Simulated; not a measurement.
# Relaxing PbSeS

Theory: DFT PBE, scalar-relativistic, plane waves, PAW. Run with 420 eV cutoff, 12×12×10 k-mesh, Gaussian smearing of 0.10 eV, no spin polarisation.

What was changed in TiSeS: Ti → Pb on all its sites, cell and atoms relaxed.

Spin–orbit coupling is left out, which can shift energies with elements as heavy as these.

Input:

```yaml
crystal:
  lattice:
    - [4.239093907, 0.0, 0.0]
    - [-2.1195469535, 3.6711630125, 0.0]
    - [0.0, 0.0, 4.8196516032]
  atoms:
    - { symbol: Pb, position: [0.3333333333, 0.6666666667, 0.9901455017] }
    - { symbol: Se, position: [0.6666666667, 0.3333333333, 0.3340616474] }
    - { symbol: S, position: [0.0, 0.0, 0.6757938409] }
basis:
  ecutwfc: 420
kpoints:
  mp_grid: { grid: [12, 12, 10] }
hamiltonian:
  xc: pbe
scf:
  occupations: { method: gaussian, width: 0.1 }
output:
  forces: true
  stress: true
  eigenvalues: true
relax:
  adjacent_minimum: "off"
  f_tol: 0.01
  max_steps: 60
  cell: { stress_tol: 0.1 }
```

F is the free energy. Steps run on the plane waves of an earlier cell, but the last one, and at times one on the way, on a freshly chosen basis, so a repeated geometry can differ a little in energy.

Steps:

| step | F − F(1) (eV) | largest force component (eV/Å) | V (Å³/atom) | P (GPa) |
| --- | --- | --- | --- | --- |
| 1 | 0.0000 | 0.104 | 25.002 | -0.09 |
| 2 | -0.0057 | 0.012 | 24.963 | 0.15 |
| 3 | -0.0106 | 0.073 | 25.066 | 0.22 |
| 4 | -0.0115 | 0.015 | 25.122 | 0.01 |
| 5 | -0.0116 | 0.006 | 25.076 | 0.08 |
| 6 | -0.0116 | 0.006 | 25.076 | 0.08 |

Relaxed structure:

```yaml
crystal:
  lattice:
    - [4.16418, 0.00000, 0.00000]
    - [-2.08209, 3.60629, 0.00000]
    - [0.00000, 0.00000, 5.00954]
  atoms:
    - { symbol: Pb, position: [0.33333, 0.66667, 0.99057] }
    - { symbol: Se, position: [0.66667, 0.33333, 0.32575] }
    - { symbol: S, position: [0.00000, 0.00000, 0.68368] }
```

It takes space group P3m1 (No. 156, trigonal). Conventional cell: a = 4.164 Å, b = 4.164 Å, c = 5.010 Å, α = 90.00°, β = 90.00°, γ = 120.00°. Around Pb (site symmetry 3m) lie 3 S at 2.85 Å and 3 Se at 2.93 Å. Se (site symmetry 3m) has 3 Pb at 2.93 Å and 3 S at 3.00 Å as nearest neighbours. Around S (site symmetry 3m) lie 3 Pb at 2.85 Å and 3 Se at 3.00 Å.

The run converged. The run took of the order of 110 core-seconds.